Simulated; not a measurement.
A starting guess for Bi2LiTe3:

```xyz
6
Lattice="4.4000 0.0000 0.0000 -2.2000 3.8105 0.0000 0.0000 0.0000 10.2277" Properties=species:S:1:pos:R:3 pbc="T T T"
Te     0.0000     2.5403     6.5489
Bi     2.2000     1.2702     8.1759
Te     0.0000     0.0000     0.0000
Bi     0.0000     2.5403     2.0519
Te     2.2000     1.2702     3.6789
Li     0.0000     0.0000     5.1139
```

Question: What pressure and largest force component does r²SCAN+D4 (plane waves, PAW) find here?

Answer: 4.1 GPa and 1.09 eV/Å.

Question: Cell and atoms are relaxed under the start's symmetry. What changes?

Answer: The volume grows by 9.2 % and the energy changes by -62 meV/atom; space group P-3m1. Structure at the end of this first relaxation, on a 9×9×4 k-mesh:
```xyz
6
Lattice="4.5839 0.0000 0.0000 -2.2920 3.9698 0.0000 0.0000 0.0000 10.2865" Properties=species:S:1:pos:R:3 pbc="T T T"
Te     0.0000     2.6465     6.7714
Bi     2.2920     1.3233     8.4489
Te     0.0000     0.0000     0.0000
Bi     0.0000     2.6465     1.8376
Te     2.2920     1.3233     3.5151
Li     0.0000     0.0000     5.1433
```

A made-up cell: Bi2Te3, stacked with one layer a period, with one Li a cell put between the layers; neither database checked (COD, Materials Project) lists it. Whether it is the stable phase at ambient conditions was not checked. Symmetry was held in the r²SCAN+D4 relaxation; its stability against distortions is not shown here. Scalar-relativistic: spin–orbit coupling is off unless named, which matters more the heavier the elements.

Potentials: the later of the program's two PAW sets.
